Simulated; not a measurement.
SnC2:
```
CELL_PARAMETERS angstrom
      5.03484     0.00000     0.00000
      0.00000     5.03484     0.00000
      0.00000     0.00000    29.00000
ATOMIC_POSITIONS crystal
  Sn 0.00000 0.00000 0.50000
  Sn 0.50000 0.50000 0.50000
  C  0.09386 0.59386 0.52378
  C  0.90614 0.40614 0.52378
  C  0.59386 0.90614 0.47622
  C  0.40614 0.09386 0.47622
```
The layer is periodic in x and y and isolated along z.

In-plane strain on the PBE-relaxed layer, atoms relaxed; PBE in a plane-wave PAW code. Band edges on the k-mesh, from the upper vacuum level. Strained cells keep their symmetry and size, so buckling under compression is not allowed; words on stability below refer to the unstrained layer.

```tsv
strain x / y (%)	ΔE (meV/atom)	tension xx (N/m)	tension yy (N/m)	thickness (Å)	VBM (eV)	CBM (eV)
-2 / -2	10.8	-2.13	-2.13	1.48	-4.17	-3.40
-1 / 0	?	?	?	?	?	?
0 / 0	0.0	0.01	0.01	1.38	-4.10	-3.35
1 / 0	1.1	0.85	0.12	1.36	-4.06	-3.34
2 / 2	9.9	1.79	1.79	1.29	-3.93	-3.33
4 / 4	?	?	?	?	?	?
```

Task: Some entries are withheld; supply them.

Result: 
- -1 / 0, ΔE (meV/atom): 1.1
- -1 / 0, tension xx (N/m): -0.87
- -1 / 0, tension yy (N/m): -0.13
- -1 / 0, thickness (Å): 1.40
- -1 / 0, VBM (eV): -4.15
- -1 / 0, CBM (eV): -3.36
- 4 / 4, ΔE (meV/atom): 37.4
- 4 / 4, tension xx (N/m): 3.19
- 4 / 4, tension yy (N/m): 3.19
- 4 / 4, thickness (Å): 1.21
- 4 / 4, VBM (eV): -3.79
- 4 / 4, CBM (eV): -3.37

Space group P-42_1m (buckled pentagonal (penta-graphene)-type). The layer was typed in or built on a layer type; whether it exists free-standing was not checked. Symmetry was held in the PBE relaxation; its stability against distortions is not shown here. Spin–orbit coupling is left out wherever it is not named.

Potentials: the later of the program's two PAW sets.

Edges and masses are those of Kohn–Sham bands, whose gap is no quasiparticle gap.
